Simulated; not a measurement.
Li$_{2}$O$_{2}$:
```
Li2O2
1.0
    3.11211     0.00000     0.00000
   -1.55605     2.69516     0.00000
    0.00000     0.00000     7.59441
Li O
4 4
Direct
  0.00000   0.00000   0.00000
  0.00000   0.00000   0.50000
  0.33333   0.66667   0.25000
  0.66667   0.33333   0.75000
  0.33333   0.66667   0.64939
  0.66667   0.33333   0.35061
  0.66667   0.33333   0.14939
  0.33333   0.66667   0.85061
```

Relaxed with r²SCAN.

Give charges and volumes of the independent atoms from Bader basins, r²SCAN (plane waves, PAW).



```json
[
 {"atom": "Li1", "Bader charge (e)": "+0.90", "Bader volume (Å³)": "3.0"},
 {"atom": "Li3", "Bader charge (e)": "+0.89", "Bader volume (Å³)": "2.6"},
 {"atom": "O5", "Bader charge (e)": "-0.89", "Bader volume (Å³)": "13.1"}
]
```

Space group P6_3/mmc. The workflow started from a Materials Project entry (that database holds measured and hypothetical structures alike); the Crystallography Open Database files this formula in space group No. 194, but the cells were not matched. Its standing as an ambient phase is unchecked. Symmetry was held in the r²SCAN relaxation; whether a distortion lowers the energy is not shown.

Potentials: the later of the program's two PAW sets.
